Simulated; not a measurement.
Input:

TaC (rock salt)

```xyz
4
Lattice="0.0000 4.4759 4.4759 2.2379 2.2379 4.4759 2.2379 2.2379 0.0000" Properties=species:S:1:pos:R:3 pbc="T T T"
C      0.0000     0.0000     0.0000
C      2.2379     4.4759     6.7138
Ta     2.2379     6.7138     6.7138
Ta     2.2379     4.4759     4.4759
```

A phonon eigenvector at X = (0.5, 0.5, 0.0) is frozen into this cell: atom i moves by Q times the vector below, so Q is the largest atomic displacement, in Å. The cell is held. (q is in reciprocal vectors of the primitive cell; the cell shown is doubled to hold the pattern.)

| atom | x | y | z |
|---|---|---|---|
| C1 | 0.000 | 0.000 | 1.000 |
| C2 | 0.000 | 0.000 | -1.000 |
| Ta3 | 0.000 | 0.000 | -0.018 |
| Ta4 | 0.000 | 0.000 | 0.018 |

The numbers are results of PBE (plane waves to 420 eV, PAW, scalar-relativistic), not measurements. k mesh 18×18×18 (Γ-centred), Fermi-Dirac smearing 0.05 eV. The energy includes the smearing's −TS. With partly filled bands, energies and forces of such displacements shift with the k mesh and the smearing. Spin-orbit coupling is left out, though Ta is heavy. TaC is run without spin polarisation. TaC was relaxed with its symmetry unable to fall. The zero of ΔE is the undisplaced structure.

The scan covers Q from -0.100 to 0.100 Å in 13 points.

**Question.** Which space group does the distorted structure have?

**Answer.** P4/nmm (No. 129), lowered from Fm-3m.

**Question.** Is this a single well or a double well?

**Answer.** A single well with its minimum at or next to zero displacement.

**Question.** What is the energy change at Q = 0.100 Å?

**Answer.** 165 meV/cell.

**Question.** What harmonic wavenumber does the curvature at Q = 0 give?

**Answer.** 609 cm⁻¹.

(For displaced atoms, the force is minus the slope of the energy, and its curvature is a force constant, which sets phonon frequencies.)
